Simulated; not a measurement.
# Varying the input for Au

All trials start from this input:

```yaml
crystal:
  lattice:
    - [1.411309965, -2.555933025, 0.0]
    - [1.411309965, 2.555933025, 0.0]
    - [0.0, 0.0, 4.89316961]
  atoms:
    - { symbol: Au, position: [0.66532797, 0.33467203, 0.25] }
    - { symbol: Au, position: [0.33467203, 0.66532797, 0.75] }
basis:
  ecutwfc: 420
kpoints:
  mp_grid: { grid: [6, 6, 4] }
hamiltonian:
  xc: pbe
scf:
  occupations: { method: gaussian, width: 0.1 }
output:
  forces: true
  stress: true
  eigenvalues: true
```

Command:

```bash
dft run input.yaml --threads 1 --pin off --max-ram 1331MiB --backend cpu --events-out ev --progress --plain --runs-dir out
```

The run converges in 6 SCF iterations on 39 irreducible k-points: pressure 3.38 GPa, largest force 0.027 eV/Å, no gap.

Settings here are deliberately varied, not converged. Each trial's input is given as a difference from the reference's; energies are extrapolated to zero smearing where there is one, and pressure is positive in compression. Charged cells sit in a uniform background, and their pressures hang on that convention.

Problem. Trial 1:

```diff
 kpoints:
-  mp_grid: { grid: [6, 6, 4] }
+  mp_grid: { grid: [4, 4, 2] }
 scf:
-  occupations: { method: gaussian, width: 0.1 }
+  occupations: { method: methfessel_paxton, width: 0.069 }
+  n_extra_bands: 8
```

How does this run end?

Solution. The run converges in 5 SCF iterations on 14 irreducible k-points: energy 80.1 meV per atom above the reference, pressure 4.01 GPa, largest force 0.215 eV/Å, no gap.

Problem. Trial 2:

```diff
 crystal:
   atoms:
-    - { symbol: Au, position: [0.66532797, 0.33467203, 0.25] }
+    - { symbol: Au, position: [0.66532797, 0.33467203, 0.25], spin: 1.0 }
+total_charge: 0.1
 basis:
-  ecutwfc: 420
+  ecutwfc: "25 Ry"
 kpoints:
-  mp_grid: { grid: [6, 6, 4] }
+  mp_grid: { grid: [2, 2, 1] }
 scf:
+  lower_state_search: "off"
+  mixing: { algorithm: anderson }
+  initial_density: { chi_scale: 0, normalization: atom }
+  max_iter: 62
 output:
+  populations: true
+magnetization:
+  spin_polarized: true
+relax:
+  adjacent_minimum: "off"
+  f_tol: 0.05
+  max_steps: 30
```

What does the program give?

Solution. The relaxation ends after 5 steps and 53 SCF iterations, 81.7 meV per atom in free energy under its start, at 17.65 Å³/atom: pressure 17.80 GPa (with the neutralising background of the charged cell), largest force 0.006 eV/Å, no gap, cell moment 0.39 μB. It warns that the cutoff lies under the recommended one, 420 eV for these potentials; that the SCF threshold is loose for the stress.

Problem. Trial 3:

```diff
 basis:
-  ecutwfc: 420
+  ecutwfc: "20 Ha"
 kpoints:
-  mp_grid: { grid: [6, 6, 4] }
+  mp_grid: { grid: [2, 2, 1] }
 hamiltonian:
-  xc: pbe
+  xc: lda
 scf:
-  occupations: { method: gaussian, width: 0.1 }
+  occupations: { method: fermi_dirac, width: "3000 K" }
```

What does the program give?

Solution. The run converges in 6 SCF iterations on 3 irreducible k-points: pressure 7.75 GPa, largest force 0.120 eV/Å, no gap.

Problem. Trial 4:

```diff
 scf:
+  max_iter: 3
+  convergence: { accept_max_iter: true }
```

What happens?

Solution. It warns that the printed bands weren't solved further after the SCF. The run stops unconverged after 3 SCF iterations (the limit was accepted, so it prints numbers of an unconverged density).

Problem. Trial 5:

```diff
 kpoints:
-  mp_grid: { grid: [6, 6, 4] }
+  mp_grid: { grid: [4, 2, 1], shift: [0.25, 0.25, 0.25] }
```

What happens?

Solution. The run converges in 7 SCF iterations on 8 irreducible k-points: energy 128 meV per atom below the reference, pressure 2.59 GPa, largest force 0.044 eV/Å, no gap. It warns that the mesh lowers the symmetry.

Problem. Trial 6:

```diff
 kpoints:
-  mp_grid: { grid: [6, 6, 4] }
+  mp_grid: { grid: [2, 2, 1] }
 scf:
-  occupations: { method: gaussian, width: 0.1 }
+  occupations: { method: tetrahedron_uncorrected }
+  mixing: { algorithm: msr1, ndim: 4 }
+  initial_density: { chi_scale: 0, normalization: atom }
+  max_iter: 61
```

What does the program give?

Solution. The run converges in 8 SCF iterations on 3 irreducible k-points: energy 2.04 eV per atom above the reference, pressure 26.47 GPa, largest force 0.049 eV/Å, no gap. It warns that the printed bands weren't solved further after the SCF.

Problem. Trial 7:

```diff
 hamiltonian:
+  hubbard: { sites: [{ species: Au, l: d, u_eff: 5.6 }] }
 scf:
-  occupations: { method: gaussian, width: 0.1 }
+  occupations: { method: fermi_dirac, width: "600 K" }
 output:
-  forces: true
+  forces: false
```

What does the program give?

Solution. The run converges in 7 SCF iterations on 39 irreducible k-points: pressure 8.06 GPa, no gap. It warns that the count of filled bands differs between k-points. Under a U the state reached may not be the lowest.

Problem. Trial 8:

```diff
 kpoints:
-  mp_grid: { grid: [6, 6, 4] }
+  mp_grid: { kspacing: 1.4 }
 hamiltonian:
-  xc: pbe
+  xc: blyp
+  hubbard: { sites: [{ species: Au, l: d, u_eff: 4.1 }] }
```

How does this run end?

Solution. The run converges in 6 SCF iterations on 3 irreducible k-points: pressure 32.00 GPa, largest force 0.364 eV/Å, no gap. It warns that the count of filled bands differs between k-points. Forces of BLYP on these PAW sets can be off by 10 %.

Cost: 9 timed runs behind this (inputs of 2 atoms; 1 unconverged or failed) lasted 1.1 to 7.6 s of wall time each (median 2 s), on one thread (processor not recorded). Among them: LDA single point, 1.1 s; PBE single point (4 runs), 1.1 to 3.9 s each; BLYP+U single point, 2 s; PBE+U single point, 6.8 s; PBE relaxation, 7.6 s. The times give a sense of scale, and aren't a controlled comparison. The program was a development build.
